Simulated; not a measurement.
**Polymorphs of CaBW**

Level of theory: DFT PBE, scalar-relativistic, plane waves, PAW. Settings: cutoff 420 eV, Γ-centred meshes spaced at most about 0.3 Å⁻¹, and about 0.25 Å⁻¹ or finer for metals (2π included), Gaussian smearing. No spin polarisation.

Formation energies are uncorrected and refer to the elements' standard structures at the same level.

All energies are static (0 K, no zero-point motion). Only the structures computed here compete, so a lower one can exist. These runs have no spin–orbit coupling, which can matter for W.

Invented guesses were relaxed alike, and ends that match in structure were merged. ΔE counts from the first row. Coordination counts B atoms around Ca and W (those within 1.25 times the shortest such distance or 1.15 times the sum of covalent radii, 1.27 where that leaves under three; the shortest distance is added where it exceeds 1.18 times the sum of covalent radii). The ends were matched against large subsets of the Crystallography Open Database and the Materials Project, so a missing match doesn't prove that a structure is unreported.

```csv
#,reached from,type and space group,atoms,Å³/atom,coordination,ΔE (meV/atom),gap on mesh (eV),in databases
1,"a relaxed cell, shaken at random and relaxed again",P4/mmm (No. 123),3,17.1,"Ca 2, W 4",0,0.00,no match
2,MgMnGe type (P4/nmm),P4/nmm (No. 129),6,19.8,"Ca 4 from 3.2 Å, W 4",242,0.00,no match
3,EuZnGe type (P-6m2),P-6m2 (No. 187),3,19.1,"Ca 6 from 3.2 Å, W 3",550,0.00,no match
4,HoCuSn type (P6_3/mmc),P6_3/mmc (No. 194),6,19.1,"Ca 6 from 3.2 Å, W 3",563,0.00,no match
5,TbCoC type (P4_2/mmc),P4_2/mmc (No. 131),6,25.7,"Ca 8 from 3.7 Å, W 2",1744,0.00,no match
6,random cell,I-4m2 (No. 119),3,17.1,"Ca 4, W 4",1767,0.00,no match
7,LiNiN type (P-6m2),P-6m2 (No. 187),3,31.4,"Ca 6 from 3.6 Å, W 2",2055,0.00,no match
```

The lowest: Space group P4/mmm (No. 123), tetragonal, a = 3.119 Å, c = 5.264 Å. Ca is surrounded by 2 B at 2.63 Å, 4 Ca at 3.12 Å and 8 W at 3.43 Å; B has 4 W at 2.21 Å and 2 Ca at 2.63 Å; W is surrounded by 4 B at 2.21 Å, 4 W at 3.12 Å and 8 Ca at 3.43 Å. Its energy over the elements is +0.05 eV/atom. The separate elements lie lower, so it is unstable against them. An observed structure of this formula, if there is one, may be missing.

Space group P4/mmm (No. 123). a = 3.119 Å, b = 3.119 Å, c = 5.264 Å, α = 90.00°, β = 90.00°, γ = 90.00°
```csv
atom,site,symmetry,x,y,z
Ca,1d,4/mmm,0.5000,0.5000,0.5000
B,1c,4/mmm,0.5000,0.5000,0.0000
W,1a,4/mmm,0.0000,0.0000,0.0000
```

The second: Space group P4/nmm (No. 129), tetragonal, a = 4.231 Å, c = 6.636 Å. Around Ca lie 1 W at 2.79 Å, 4 B at 3.15 Å, 4 W at 3.53 Å and 4 Ca at 3.58 Å; B is surrounded by 4 W at 2.16 Å, 4 B at 2.99 Å and 4 Ca at 3.15 Å; W has 4 B at 2.16 Å, 1 Ca at 2.79 Å, 4 W at 3.13 Å and 4 Ca at 3.53 Å. Counting B atoms around Ca and W, the first has Ca 2, W 4 and the second has Ca 4 from 3.2 Å, W 4. Shaken at random and relaxed again, row 7 falls into row 1, 2.06 eV/atom lower, so it is a saddle point or a shallow minimum. Cells without such a test can be saddle points.

```cif
data_structure
_symmetry_space_group_name_H-M 'P4/nmm:1'
_symmetry_Int_Tables_number 129
_cell_length_a 4.2309
_cell_length_b 4.2309
_cell_length_c 6.6362
_cell_angle_alpha 90.000
_cell_angle_beta 90.000
_cell_angle_gamma 90.000
_cell_volume 118.79
loop_
_atom_site_label
_atom_site_type_symbol
_atom_site_symmetry_multiplicity
_atom_site_Wyckoff_symbol
_atom_site_fract_x
_atom_site_fract_y
_atom_site_fract_z
_atom_site_occupancy
Ca1 Ca 2 c 0.00000 0.50000 0.14815 1
B1 B 2 b 0.00000 0.00000 0.50000 1
W1 W 2 c 0.50000 0.00000 0.43107 1
```

Some types were kept out of the candidates beforehand, so the set may lack a known form.
